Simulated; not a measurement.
## PaB (rocksalt structure)

The computed numbers are results of PBE, scalar-relativistic (collinear spin) in a plane-wave PAW code at 420 eV, Γ-centred 6×6×6 mesh, 0.05 eV Gaussian smearing; PAW files: the program's generated set soft_2.

```
CELL_PARAMETERS angstrom
0.00000 5.23232 5.23232
5.23232 0.00000 5.23232
2.61616 2.61616 0.00000
ATOMIC_POSITIONS crystal
Pa 0.25000 0.25000 0.50000
B 0.00000 0.00000 0.00000
Pa 0.25000 0.75000 0.50000
B 0.00000 0.50000 0.00000
Pa 0.75000 0.25000 0.50000
B 0.50000 0.00000 0.00000
Pa 0.75000 0.75000 0.50000
B 0.50000 0.50000 0.00000
```

The cell came from substitution into a structure type; whether the compound takes it is for experiment to say.

Starting moments: Pa 0.05 μB on each such atom, all parallel.

The cell above (space group Fm-3m at a tolerance of 0.05 Å) comes from a relaxation within its symmetry on a finer mesh. All atoms were then moved at random (spread 0.15 Å) and the cell was relaxed without symmetry at fixed volume.

Question: What does it relax into?

Answer: It returns: the energy ends within 0.1 meV/atom of the undisturbed cell and space group Fm-3m is found again (tolerance 0.05 Å). The test covers only distortions that fit this cell.

These numbers lack spin–orbit coupling. The starting moments died out; a magnetic state reached from other starts isn't excluded. The k-mesh is coarse, so small energy differences aren't converged.

Wall-clock times with 8 atoms in the input, where recorded: PBE single point, 2.1 min; PBE fixed-volume relaxation, 14 min. They ran on 2 threads (processor not recorded). This isn't a like-for-like benchmark. The program was a development build.
